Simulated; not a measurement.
An ordered 4-atom cell of MgSnP₂ on the wurtzite lattice (P3m1), relaxed with r2SCAN, was run in a PAW code under altered settings. All numbers are computed, without spin polarisation but where a row says otherwise.

```yaml
crystal:
  lattice:
    - [4.13498, 0.00000, 0.00000]
    - [-2.06749, 3.58100, 0.00000]
    - [0.00000, 0.00000, 6.79449]
  atoms:
    - { symbol: Mg, position: [0.33333, 0.66667, 0.97545] }
    - { symbol: Sn, position: [0.66667, 0.33333, 0.52528] }
    - { symbol: P, position: [0.33333, 0.66667, 0.36648] }
    - { symbol: P, position: [0.66667, 0.33333, 0.88279] }
```

The base run's other keys:
```yaml
kpoints:
  mp_grid: { grid: [6, 6, 2] }
hamiltonian:
  xc: hse06
scf:
  occupations: { method: fermi_dirac, width: 0.02 }
  n_extra_bands: 5
```

It takes 23 iterations with 1967 plane waves at 420 eV and 14 k points, and leaves a mean stress of -0.37 GPa. The gap over this mesh is 0.321 eV.

Outcomes, with energy and stress as changes against the base:
```
                                     setting            outcome  ΔF (meV/atom)  Δ mean stress (GPa)  gap on the mesh (eV)  iterations
 PBE hybrid, exx coeff 0.1, omega 0.2078 1/Å  converged, warned              –                 +1.2                  none          22
PBE hybrid, exx coeff 0.35, omega 0.2078 1/Å          converged              –                 -0.6                 0.619          23
     scf.occupations: methfessel_paxton 0.05          converged            0.0                  0.0                 0.321          23
           scf.mixing.preconditioner: kerker          converged            0.0                  0.0                 0.321          27
```
A dash marks a value that wasn't obtained or can't be compared. Stress is positive in compression. The base's mesh is coarse for a hybrid, so its own values aren't converged.

- PBE hybrid, exx coeff 0.1, omega 0.2078 1/Å. That is 10 % exact exchange, screened with ω = 0.2078 1/Å, against HSE06's 25 % screened at 0.208 1/Å. The mean stress moves by +1.2 GPa and the gap on the mesh by -0.321 eV (no gap is left). Totals of different functionals aren't comparable. Warned: filled band counts differ across k points.
- PBE hybrid, exx coeff 0.35, omega 0.2078 1/Å. That is 35 % exact exchange, screened with ω = 0.2078 1/Å, against HSE06's 25 % screened at 0.208 1/Å. The mean stress moves by -0.6 GPa and the gap on the mesh by +0.298 eV (to 0.619). Totals of different functionals aren't comparable.

Within 1 meV an atom, 0.1 GPa and 0.005 eV of the base stay: scf.occupations: methfessel_paxton 0.05; scf.mixing.preconditioner: kerker.

Spin-orbit coupling is left out, which matters wherever the heavy atoms make up the band edges.

The stress of a hybrid is loosely converged in these runs.

The meshes of the hybrids are coarse, so their gaps aren't converged to the digits shown.

Cost: 5 timed runs behind this (inputs of 4 atoms) took 21 to 26 s of wall time each (median 25 s), on 4 threads (processor not recorded). For example: HSE06 single point, 25 s. Launch command: `dft run input.yaml --threads 4 --pin off --max-ram 3686MiB --backend cpu --events-out ev --progress --plain --runs-dir out`. The program was a development build.
